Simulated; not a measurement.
**CmGa₃ (BiF3-type structure)**

Method: LDA, scalar-relativistic; collinear spin; PAW, 420 eV, 8×8×8 k-mesh, Gaussian smearing of 0.05 eV; PAW files: the program's generated set soft_2.

```
CELL_PARAMETERS angstrom
0.00000 3.33135 3.33135
3.33135 0.00000 3.33135
3.33135 3.33135 0.00000
ATOMIC_POSITIONS crystal
Cm 0.00000 0.00000 0.00000
Ga 0.50000 0.50000 0.50000
Ga 0.25000 0.25000 0.25000
Ga 0.75000 0.75000 0.75000
```

The start was a prototype's sites filled with these elements, not a measured cell.

Magnetic state: ferromagnetic, site spin moments Cm 6.31 μB.

Cell and atoms are those of this level's equilibrium.

Path: Γ–X–U | K–Γ–L–W–X, with Γ = (0.000, 0.000, 0.000), X = (0.500, 0.000, 0.500), U = (0.625, 0.250, 0.625), K = (0.375, 0.375, 0.750), L = (0.500, 0.500, 0.500), W = (0.500, 0.250, 0.750) in reciprocal vectors of the calculation's cell.

Is it a metal or an insulator, and if it has a gap, where are the band edges on this path?

A metal: bands cross the Fermi level.

Levels between -3 and 5 eV from the Fermi level at the path's named points:
```tsv
point	spin	below E_F (eV)	above E_F (eV)
Γ	up	-2.78 -2.78 -2.78 -2.67 -2.67 -2.67 -2.42 -2.42 -2.42 -1.05 -0.66	0.80 0.80 0.80 1.01 1.01
Γ	down	-2.33 -2.33 -2.33 -0.65 -0.65 -0.65 -0.62	0.95 0.95 0.95 1.69 1.71 1.71 2.08 2.08 2.08
X	up	-2.55 -2.52 -2.48 -2.48 -2.43 -1.77 -1.77 -1.03	1.24 1.24 2.15 4.12
X	down	-2.52 -2.52 -0.65	0.57 0.71 0.76 0.76 0.79 1.16 1.16 1.93 1.93 3.05 4.96
U and K	up	-2.56 -2.55 -2.47 -2.46 -2.45 -2.08 -1.96	0.46 1.20 1.24 2.75 3.08 4.07
U and K	down	-2.55	0.30 0.43 0.67 0.75 0.80 0.96 1.05 1.45 1.76 1.81 3.57 3.77 4.59
L	up	-2.65 -2.65 -2.51 -2.44 -2.44 -2.41 -1.38 -0.58	1.31 1.31 1.43 1.43
L	down	-2.78 -2.78 -0.16 0.00 0.00	0.63 0.87 0.87 0.96 1.45 2.02 2.02 2.37 2.37
W	up	-2.63 -2.63 -2.55 -2.47 -2.46 -2.46 -2.30 -0.52 -0.52	1.08 1.32 2.73 3.71
W	down	-0.74 -0.74	0.55 0.74 0.77 0.77 0.97 1.22 1.22 1.71 2.06 3.07 4.66
```

Without a U the 5f levels of Cm lie too near the Fermi level, so their share of the states there, and what hangs on it, is overstated. No spin–orbit coupling, a notable omission for heavy elements. The run wasn't fully tested for a lower electronic state. Site moments are of spin, integrated over atomic spheres. No antiparallel order was tried.

Cost: the run behind this (4 atoms in its input, 2 SCF iterations) took 23 s of wall time on 4 threads (processor not recorded). The program was a development build.
